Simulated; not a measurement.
A geometry of C away from equilibrium: the start of the relaxation of a relaxed C cell, doubled along one cell vector, shaken by Gaussian noise of σ = 0.08 Å a coordinate. These are r2SCAN (plane waves to 500 eV, PAW, scalar-relativistic) values and carry that method's errors. Γ-centred k-mesh 10×10×3 on the run's cell (coarser than for final values), Fermi–Dirac smearing 0.05 eV.

```xyz
8
Lattice="2.5032 0.0000 0.0000 -1.2516 2.1678 0.0000 0.0000 0.0000 8.3377" Properties=species:S:1:pos:R:3 pbc="T T T"
C     -0.0681     1.4436     0.2203
C     -0.1227     1.3326     4.4051
C      1.3798     0.7058     2.3648
C      1.1685     0.7776     6.4191
C      1.1368     0.8504     3.9176
C      1.2923     0.7992     8.0451
C     -0.0728     1.4847     1.7685
C     -0.0679     1.5326     6.0436
```

Give the Cartesian forces on all atoms (eV/Å).


| atom | Fx | Fy | Fz |
|---|---|---|---|
| C1 | 4.20 | 3.04 | 1.00 |
| C2 | 0.81 | 6.48 | 2.59 |
| C3 | -5.97 | 0.92 | -1.23 |
| C4 | 1.31 | 1.52 | 4.82 |
| C5 | 1.23 | -6.00 | -2.69 |
| C6 | -5.12 | -3.05 | -0.94 |
| C7 | 4.25 | -0.38 | 1.32 |
| C8 | -0.72 | -2.53 | -4.86 |

What is the pressure?

+11.2 GPa, compression positive.

How much energy per atom can still be gained by relaxing?

0.32 eV/atom; the path ends in P6₃/mmc (No. 194) (AFLOW prototype A_hP4_194_f (as in C)).

No spin polarisation in the result.
